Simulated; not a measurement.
Here is the system:

Ca$_{3}$BiN:
Space group Pm-3m (No. 221); a = b = c = 4.912 Å, α = β = γ = 90.00°

```json
[
 {"atom": "N", "site": "1b", "symmetry": "m-3m", "x": "0.5000", "y": "0.5000", "z": "0.5000"},
 {"atom": "Bi", "site": "1a", "symmetry": "m-3m", "x": "0.0000", "y": "0.0000", "z": "0.0000"},
 {"atom": "Ca", "site": "3c", "symmetry": "4/mm.m", "x": "0.0000", "y": "0.5000", "z": "0.5000"}
]
```

This is the PBE-relaxed structure.

Q: All from the unnamed program at the PBE level (PAW), unless another level is named. Predict the hole effective mass, band 1 of 3 at the edge.

A: 0.34 along [100], 0.34 along [110], 0.17 along [111] (mₑ).

Q: Give the hole effective mass, band 3 of 3 at the edge.

A: 0.049 along [100], 0.064 along [110], 0.070 along [111] (mₑ).

Q: Predict the electron effective mass, band 2 of 2 at the edge.

A: 0.077 along [100], 0.099 along [110], 0.14 along [111] (mₑ).

Q: Next, the weight of the valence-edge state by species (Voronoi cells)?

A: N 45 %, Bi 42 %, Ca 13 %.

Q: Give the valence-band maximum.

A: at Γ.

The workflow started from an entry of the Crystallography Open Database (COD). Whether it is the stable phase at ambient conditions was not checked. The PBE relaxation kept the symmetry of its start; whether a distortion lowers the energy is not shown. Spin–orbit coupling is left out wherever it is not named.

Potentials: the later of the program's two PAW sets.

Edges and masses are those of Kohn–Sham bands, whose gap is no quasiparticle gap.
